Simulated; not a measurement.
Here is the system:

AlCr$_{2}$C:
```xyz
8
Lattice="2.8125 0.0000 0.0000 -1.4063 2.4357 0.0000 0.0000 0.0000 12.5949" Properties=species:S:1:pos:R:3 pbc="T T T"
Al     1.4063     0.8119     3.1487
Al     0.0000     1.6238     9.4462
Cr     0.0000     1.6238     5.2353
Cr     1.4063     0.8119     7.3596
Cr     1.4063     0.8119    11.5328
Cr     0.0000     1.6238     1.0621
C      0.0000     0.0000     6.2974
C      0.0000     0.0000     0.0000
```

This is the PBEsol-relaxed structure.

Q: All from plane-wave PAW PBEsol, unless another level is named. Estimate the electronic character.

A: metallic (no gap).

Q: What about the formation energy from the elements (no fitted shifts)?

A: -0.23 eV/atom.

Q: Predict the density of states at the Fermi level.

A: 0.72 states/eV per atom (mean over ±0.08 eV).

Space group P6_3/mmc. Symmetry was held in the PBEsol relaxation; of distortions, only those at the zone centre were tested. No spin polarisation was allowed. The references are the lowest solids computed at this level, not always the standard phases.

Potentials: the earlier of the program's two PAW sets. The files were generated under PBE; for other functionals the program regenerates the frozen cores, and for LDA and PBEsol the local potential too.
